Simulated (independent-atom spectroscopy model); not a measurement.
Simulated for a thin foil from relativistic binary-encounter-Bethe cross sections with tabulated yields, Coster-Kronig feeding and branching; no absorption or detector response. Only a fixed set of main lines is modelled (Kα, Kβ; from Sc Lℓ, Lη, Lα, Lβ1-4,6,15, Lγ1-3; from Gd Mα and Mβ, which are rough), and Siegbahn partners within 80 eV are merged at their weighted mean. Lines under 0.5 % are left out. Conditions: 100 keV beam, spectrum up to 20 keV.

Problem. Which composition gives this spectrum?

```tsv
energy (keV)	relative intensity
1.291	51.3
1.328	19.4
3.335	3.8
3.606	1.3
3.768	100.0
4.029	44.9
4.101	18.3
4.173	0.79
4.302	13.3
4.572	6.1
4.829	3.8
5.743	2.8
6.491	66.1
6.534	0.78
7.204	5.5
7.248	28.8
7.370	7.7
7.374	0.65
7.636	11.2
8.426	5.0
8.737	3.2
```

In this model the signal per atom, relative to the largest, is 0.992 for the peak at 6.491, 1.00 for the peak at 3.768.

A. Dy₂Te
B. Dy₂Te₅
C. Dy₂Te₃
D. DyTe₂

Solution. C. Assignments: 1.291 Dy Mα1,2, 1.328 Dy Mβ, 3.335 Te Lℓ, 3.606 Te Lη, 3.768 Te Lα1,2, 4.029 Te Lβ1, 4.101 Te Lβ3,4, 4.173 Te Lβ6, 4.302 Te Lβ2,15, 4.572 Te Lγ1, 4.829 Te Lγ2,3, 5.743 Dy Lℓ, 6.491 Dy Lα1,2, 6.534 Dy Lη, 7.204 Dy Lβ4, 7.248 Dy Lβ1, 7.370 Dy Lβ3, 7.374 Dy Lβ6, 7.636 Dy Lβ2,15, 8.426 Dy Lγ1, 8.737 Dy Lγ2,3. Intensity over signal per atom gives Dy 66.1/0.992 ≈ 67, Te 100.0/1.00 ≈ 100, in the ratio 2 : 3.
